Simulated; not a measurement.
## RbLaSn3: a first pass over candidate cells

Method: DFT PBE, scalar-relativistic, plane waves, PAW. The screen uses 420 eV, coarse Γ-centred meshes (up to 0.6 Å⁻¹ on the start cell), Gaussian smearing of 0.2 eV, tolerances of 0.08 eV/Å and 0.8 GPa and 16 steps at most, with the symmetry of each start kept. No spin polarisation. Energies are free energies per atom, good to about 0.1 eV/atom between metallic cells, end volumes are rough, and groups of ends are read at 0.1 Å.

The candidates are structure types from databases with the species swapped and random cells on Wyckoff sites, with guessed sizes.

| # | made from | sites | V start (Å³/atom) |
| --- | --- | --- | --- |
| 1 | random sites (P4/mmm) | Rb 1b; La 1c; Sn 1d, 2e | 36.4 |
| 2 | KHgF3 cell (Cmmm) | Rb 2b; La 2d; Sn 4e, 2c | 30.0 |
| 3 | random sites (P-6m2) | Rb 1a; La 1c; Sn 2g, 1e | 33.4 |
| 4 | CsCuCl3 cell (P6_3mc) | Rb 2b; La 2a; Sn 6c | 29.2 |
| 5 | random sites (P4/nmm) | Rb 2a; La 2c; Sn 2b, 2c, 2c | 33.5 |
| 6 | RbSrCl3 cell (P4/mbm) | Rb 2b; La 2d; Sn 2a, 4h | 33.9 |
| 7 | random sites (F-43m) | Rb 4c, 4a; La 4b, 4d; Sn 24g | 36.2 |
| 8 | CsTlCl3 cell (Cm) | Rb 2a; La 2a; Sn 4b, 2a | 32.1 |
| 9 | CsTlF3 cell (R3m) | Rb 3a; La 3a; Sn 9b | 29.0 |
| 10 | random sites (P4/mmm) | Rb 1d; La 1b; Sn 2h, 1a | 33.5 |
| 11 | NdRh3C cell (Pm-3m) | Rb 1b; La 1a; Sn 3c | 28.7 |
| 12 | random sites (Cmmm) | Rb 2d; La 2c; Sn 4g, 2a | 38.7 |
| 13 | random sites (P6/mmm) | Rb 1b; La 1a; Sn 3g | 37.5 |
| 14 | random sites (P-6m2) | Rb 1f; La 1d; Sn 2g, 1e | 36.3 |
| 15 | random sites (Cmmm) | Rb 2b; La 2d; Sn 4k, 2c | 32.6 |
| 16 | random sites (P-1) | Rb 1g; La 1d; Sn 2i, 1a | 31.6 |
| 17 | random sites (Fm-3m) | Rb 8c; La 4a, 4b; Sn 24e | 34.6 |
| 18 | random sites (P-6m2) | Rb 1b; La 1e; Sn 2i, 1f | 32.2 |
| 19 | random sites (P4mm) | Rb 1b; La 1a; Sn 2c, 1a | 36.3 |
| 20 | random sites (P6/mmm) | Rb 2e; La 1a, 1b; Sn 6i | 33.8 |
| 21 | random sites (Pm-3m) | Rb 1a; La 1b; Sn 3c | 37.7 |
| 22 | random sites (F-43m) | Rb 4d, 4a; La 4c, 4b; Sn 24f | 32.6 |
| 23 | random sites (P4/nmm) | Rb 2c; La 2a; Sn 4e, 2c | 32.9 |
| 24 | KCaF3 cell (Pm-3m) | Rb 1b; La 1a; Sn 3d | 29.9 |
| 25 | random sites (P6_3/mcm) | Rb 2b; La 2a; Sn 6g | 31.5 |

**Question.** Rank the ends, and say which starts fall together.

**Answer.** The lowest end has space group P6_3/mmc (No. 194) and 38.8 Å³/atom; only candidate 4 reaches it. The lowest start before relaxing, candidate 23, ends 0.26 eV/atom higher, so unrelaxed energies would have misled. 3 other ends lie within 0.1 eV/atom of it, so the top isn't resolved yet.

```
 #  E start (eV/atom)  E end (eV/atom)  end group  V end (Å³/atom)       finished  same end as
 4               2.23             0.00   P6_3/mmc             38.8            yes            -
 8               0.94             0.02         Cm             39.3            yes            -
19               1.44             0.04       P4mm             38.2            yes            -
 9               1.35             0.05        R3m             41.9            yes            -
16               2.71             0.13        P-1             37.0  stopped early            -
 5               1.65             0.24     P4/mmm             41.5            yes            -
15               1.48             0.25     P4/mmm             42.4            yes            5
25               2.44             0.25     P6/mmm             54.2            yes            -
23               0.44             0.26     P4/nmm             33.8            yes            -
20               1.19             0.34     P6/mmm             57.0            yes            -
17               1.35             0.38      Pm-3m             47.1            yes            -
21               0.55             0.39      Pm-3m             46.1            yes           17
24               1.21             0.39      Pm-3m             45.8            yes           17
14               0.88             0.40      P-6m2             34.0            yes            -
12               3.27             0.55       Cmmm             39.5            yes            -
 6               0.92             0.57     P4/mbm             41.5            yes            -
 1               1.09             0.62     P4/mmm             49.3            yes            -
22               1.03             0.73      F-43m             43.3            yes            -
 7               1.02             0.73      F-43m             42.9            yes           22
18               4.38             0.86      P-6m2             71.9            yes            -
10               1.20             0.90     P4/mmm             37.0            yes            -
 3               2.11             0.94      P-6m2             54.8            yes            -
13               1.77             0.99     P6/mmm             43.2            yes            -
 2               1.23             0.99      Pm-3m             38.6            yes            -
11               1.33             0.99      Pm-3m             38.3            yes            2
```

Energies count from the lowest end; groups are read at 0.1 Å. Cells stopped early, at the step cap or the time limit, are upper bounds. Ends are matched loosely, so a merged end can be a slightly distorted copy, and ends listed apart can be strained forms of one structure.

The runs shown took about 70 CPU minutes on Intel(R) Xeon(R) Processor @ 2.50GHz (Skylake/Cascade Lake), a shared host. Some structure types and database cells were kept out of the candidates from the start, so a known form may be missing.
